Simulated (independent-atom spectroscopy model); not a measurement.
# Electron backscattering and penetration of CeMgTl

Material: CeMgTl, density 7.474 g/cm³ (from a cell in the Crystallography Open Database). Monte Carlo simulation with 6000 electron tracks, free-atom Dirac elastic cross sections and the Joy-Luo stopping power; no straggling, secondaries or channelling.

Beam tilt 30° from the normal.

```tsv
beam (keV)	backscatter coefficient	mean exit energy / beam energy	depth holding 99 % of tracks (nm)	median deposition depth (nm)	radius holding 90 % of exits (nm)
7	0.47	0.76	270	73	140
30	0.49	0.78	2400	680	1300
50	0.50	0.78	5600	1600	3000
```

Run: 3.0 s of CPU time on 1 thread of Intel(R) Xeon(R) Processor @ 2.60GHz (shared host), peak memory 0.87 GiB.
